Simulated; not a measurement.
A run. Input:

Input:
```yaml
crystal:
  lattice:
    - [3.8269259432, -2.2846502482, 0.0]
    - [3.8269259432, 2.2846502482, 0.0]
    - [0.0, 0.0, 4.5436186469]
  atoms:
    - { symbol: Ga, position: [0.9895339971, 0.3346446696, 0.25] }
    - { symbol: Ga, position: [0.0104660029, 0.6653553304, 0.75] }
    - { symbol: Ga, position: [0.3346446696, 0.9895339971, 0.75] }
    - { symbol: Ga, position: [0.6653553304, 0.0104660029, 0.25] }
kpoints:
  mp_grid: { grid: [11, 11, 9] }
  band_path:
    path:
      - [[0.0, 0.0, 0.0], [0.5, 0.5, 0.0], [0.3391003359, 0.6608996641, 0.0]]  # Γ-Y-F_0
      - [[-0.3391003359, 0.3391003359, 0.0], [0.0, 0.0, 0.0], [0.0, 0.0, 0.5], [-0.3391003359, 0.3391003359, 0.5]]  # Δ_0-Γ-Z-B_0
      - [[0.3391003359, 0.6608996641, 0.5], [0.5, 0.5, 0.5], [0.5, 0.5, 0.0]]  # G_0-T-Y
      - [[0.0, 0.0, 0.0], [0.0, 0.5, 0.0], [0.0, 0.5, 0.5], [0.0, 0.0, 0.5], [0.5, 0.5, 0.5]]  # Γ-S-R-Z-T
    npoints: 10
basis: { xc_grid: 2 }
hamiltonian:
  xc: pbesol
  pseudopotentials: { kind: paw }
scf:
  n_extra_bands: 8
  convergence: { dr2_threshold: 0.0000000001 }
  occupations: { method: gaussian, width: 0.1 }
checkpoint: { write: metal.run }
output:
  forces: true
  stress: true
  eigenvalues: true
  cutoff_correction: 700 eV
  dos:
    e_range: [-15.0, 12.0]
    de: 0.05
    nscf_kmesh: { grid: [16, 16, 14] }
    projected: { site_lists: { cell: [Ga] } }
```

Output (shortened):

```
Pseudopotential: Ga, paw, valence charge 13
Functional definition: PBEsol
Crystal: 4 atoms, lattice volume = 79.451 Å³
Basis set: ecut = 420 eV, 1553 PW (Γ), exchange–correlation on 60×60×64 points (8 copies of the dense FFT grid, shifted against one another)
Bands: 34, of which v1, the nominal top of the filled ones, is band 26 counted from 1 (25 counted from 0)
Symmetry: 8 space group operations
Space group: Cmcm (ITA 63), of the structure as read, at distance tolerance 4.3e-5 Å
k-points: 180 of 1089
SCF iter   1: F=—  HF=-14972.750932 eV  |F-HF|=—  |Δ(HF+E_count)|=         —  Δρ=2.93e-3  dr2=8.35e-3  ethr=1.77e-3  ⟨swp⟩=5.5  Hψ=23644  notcnv=0  defer=49
preconditioner: auto → Kerker (q_TF=auto, 2.542 Å⁻¹)
SCF iter   2: F=—  HF=-14972.745953 eV  |F-HF|=—  |Δ(HF+E_count)|=   4.98e-3  Δρ=1.94e-3  dr2=3.80e-3  ethr=1.61e-5  ⟨swp⟩=2.1  Hψ=11867  notcnv=0  defer=56
SCF iter   3: F=—  HF=-14972.744930 eV  |F-HF|=—  |Δ(HF+E_count)|=   1.02e-3  Δρ=5.16e-4  dr2=2.42e-4  ethr=7.31e-6  ⟨swp⟩=2.8  Hψ=10406  notcnv=0  defer=56
SCF iter   4: F=—  HF=-14972.744941 eV  |F-HF|=—  |Δ(HF+E_count)|=   1.02e-5  Δρ=2.28e-4  dr2=6.68e-5  ethr=4.65e-7  ⟨swp⟩=2.0  Hψ=10297  notcnv=0  defer=56
SCF iter   5: F=—  HF=-14972.744905 eV  |F-HF|=—  |Δ(HF+E_count)|=   3.56e-5  Δρ=2.95e-4  dr2=3.54e-5  ethr=1.28e-7  ⟨swp⟩=2.0  Hψ=10390  notcnv=0  defer=56
SCF iter   6: F=—  HF=-14972.744887 eV  |F-HF|=—  |Δ(HF+E_count)|=   1.85e-5  Δρ=7.52e-5  dr2=3.29e-6  ethr=6.81e-8  ⟨swp⟩=2.0  Hψ=9305  notcnv=0  defer=56
SCF iter   7: F=—  HF=-14972.744883 eV  |F-HF|=—  |Δ(HF+E_count)|=   3.90e-6  Δρ=1.94e-5  dr2=2.32e-7  ethr=6.33e-9  ⟨swp⟩=2.0  Hψ=10388  notcnv=0  defer=56
SCF iter   8: F=—  HF=-14972.744883 eV  |F-HF|=—  |Δ(HF+E_count)|=   3.73e-8  Δρ=9.81e-6  dr2=5.30e-8  ethr=4.46e-10  ⟨swp⟩=2.4  Hψ=10455  notcnv=0  defer=56
SCF iter  10: F=-14972.744883 eV  HF=-14972.744883 eV  |F-HF|=7.28e-12  |Δ(HF+E_count)|=  2.38e-10  Δρ=2.06e-7  dr2=8.14e-11  ethr=1.00e-12  ⟨swp⟩=6.7  Hψ=31423  notcnv=0
SCF 1 converged in 10 iterations: F = -14972.744883 eV  dr2 = 8.14e-11
NSCF: frozen V_eff on 114 k-points
NSCF: frozen V_eff on 584 k-points
SCF converged after 10 iterations
Free energy (F): -14972.744883 eV
Harris-Foulkes:  -14972.744883 eV  (|F-HF|=7.28e-12)
Internal energy: -14972.741093 eV  (E = F + TS)
E sigma→0 (E₀):  -14972.742988 eV
Entropy (-TS):   -0.003789 eV (-0.947 meV/atom)
Estimated correction to a cutoff of 700 eV: -0.004932 eV
Fermi energy:    8.663450 eV
--- Per-component energies (eV) ---
  E_band       = -196.366249
  E_kinetic    = 462.548973
  E_local      = -7763.832118  (includes V_loc(G=0)·N_el)
  E_nonlocal   = 1694.813951
  E_hartree    = 3635.610369
  E_xc         = -275.985800
  E_vxc        = -234.409882  (∫ρ·V_xc dr)
  E_paw        = -7787.208116  (= ΣΔE_a)
  E_vpaw       = -1626.707859  (= ΣTr[D̂ρ^β])
  E_aug_tail   = -0.000456  (compensation charges beyond the density's cutoff)
  E_ewald      = -4942.139807
  E_core_change = 3.451911  (= ΣΔE_core)
  E_smearing   = -0.003789  (= −TS)
  E_closure    = 0.000000  (closes the sum)
  Σ components = -14972.744883   (vs F -14972.744883, Δ=0.00e0)
  [band-id]    e_kinetic+e_local+e_nonlocal+2·e_hartree+e_vxc+e_vpaw+e_augmentation_tail = -196.366653   (vs E_band -196.366249, Δ=-4.04e-4)
--- Forces (eV/Å), atoms counted from 1 ---
  atom   1  Ga     0.00148240     0.00489255     0.00000000
  atom   2  Ga    -0.00148240    -0.00489255     0.00000000
  atom   3  Ga     0.00148240    -0.00489255     0.00000000
  atom   4  Ga    -0.00148240     0.00489255     0.00000000
  max |Σ_I F_I| component: 5.55e-17 eV/Å
--- Stress (GPa, compression-positive) ---
       -0.013656       0.000000       0.000000
        0.000000      -0.044966       0.000000
        0.000000       0.000000       0.086213
  P = ⅓ Tr σ = 0.0092 GPa (0.092 kbar)
--- Band table (eV; the first three rows and the last of 180) ---
  k-point 0: bands = ["-6.4080", "-6.3856", "-6.3642", "-6.3257", "-6.2503", "-6.2393", "-6.2320", "-6.2240", "-6.1642", "-6.1579", "-6.1227", "-6.1170", "-6.0963", "-6.0905", "-6.0577", "-5.9719", "-5.9621", "-5.9509", "-5.9303", "-5.8755", "-2.3724", …
  k-point 1: bands = ["-6.4100", "-6.3860", "-6.3487", "-6.3297", "-6.2536", "-6.2358", "-6.2343", "-6.2237", "-6.1867", "-6.1493", "-6.1240", "-6.1024", "-6.0914", "-6.0882", "-6.0597", "-5.9777", "-5.9692", "-5.9420", "-5.9402", "-5.8715", "-2.2816", …
  k-point 2: bands = ["-6.4083", "-6.3843", "-6.3405", "-6.3129", "-6.2577", "-6.2568", "-6.2247", "-6.2237", "-6.2067", "-6.1353", "-6.1294", "-6.0867", "-6.0796", "-6.0787", "-6.0650", "-5.9876", "-5.9862", "-5.9674", "-5.9234", "-5.8644", "-2.0081", …
  k-point 179: bands = ["-6.4313", "-6.4182", "-6.3843", "-6.3637", "-6.3422", "-6.3248", "-6.2807", "-6.2652", "-6.1690", "-6.1520", "-6.1108", "-6.1058", "-6.0712", "-6.0213", "-5.9788", "-5.9513", "-5.9081", "-5.8993", "-5.8450", "-5.8388", "0.8345", …
```

Cost: around 100 core-seconds (rough) on shared cores.

The first step of the workflow began from a Materials Project structure, measured or hypothetical; the Crystallography Open Database files this formula in space group No. 63, but the cells were not matched. It is not the phase usual at ambient conditions (space group No. 64). The PBEsol relaxation kept the symmetry of its start; whether a distortion lowers the energy is not shown. Spin–orbit coupling is left out wherever it is not named.

Potentials: the later of the program's two PAW sets.

The program is a plane-wave DFT code.
